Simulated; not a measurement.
CsSnI3:
```cif
data_Cs4I12Sn4
_chemical_formula_sum 'Cs4 I12 Sn4'
_space_group_name_H-M_alt 'Pnma'
_space_group_IT_number 62
_space_group_name_Hall '-P 2ac 2n'
_cell_length_a 10.37588
_cell_length_b 4.68497
_cell_length_c 17.55682
_cell_angle_alpha 90.000
_cell_angle_beta 90.000
_cell_angle_gamma 90.000
loop_
_space_group_symop_operation_xyz
  'x, y, z'
  '-x, -y, -z'
  '-x+1/2, -y, z+1/2'
  'x+1/2, y, -z+1/2'
  'x+1/2, -y+1/2, -z+1/2'
  '-x+1/2, y+1/2, z+1/2'
  '-x, y+1/2, -z'
  'x, -y+1/2, z'
loop_
_atom_site_label
_atom_site_type_symbol
_atom_site_symmetry_multiplicity
_atom_site_Wyckoff_symbol
_atom_site_fract_x
_atom_site_fract_y
_atom_site_fract_z
_atom_site_occupancy
Cs1 Cs 4 c 0.08212 0.25000 0.32892 1
I1 I 4 c 0.46873 0.25000 0.38590 1
I2 I 4 c 0.33718 0.25000 0.00071 1
I3 I 4 c 0.20460 0.25000 0.71109 1
Sn1 Sn 4 c 0.15831 0.75000 0.06032 1
```

Relaxed at zero pressure with plane-wave PAW PBEsol.

Q: The volume is raised by 9 % and shape and atoms relax at that volume. What pressure results, and how do the axes share the change?

A: -0.8 GPa; a 5.2 %, b 1.6 %, c 2.0 %; the energy rises by 11 meV/atom.

Q: The gap sampled on the k-mesh is 1.95 eV before. And after?

A: 2.03 eV.

Q: Give the new structure.

A: 
Space group Pnma (No. 62); a = 10.9141 Å, b = 4.7585 Å, c = 17.9123 Å, α = β = γ = 90.00°

```tsv
atom	site	symmetry	x	y	z
Cs	4c	.m.	0.0656	0.2500	0.3269
I	4c	.m.	0.4805	0.2500	0.3920
I	4c	.m.	0.1669	0.7500	0.4993
I	4c	.m.	0.2169	0.2500	0.7100
Sn	4c	.m.	0.1609	0.7500	0.0582
```

The phase is kept; no other phase was compared at this pressure.

The PBEsol relaxation kept the symmetry of its start. Scalar-relativistic: spin–orbit coupling is off unless named, which matters more the heavier the elements.

Potentials: the later of the program's two PAW sets.
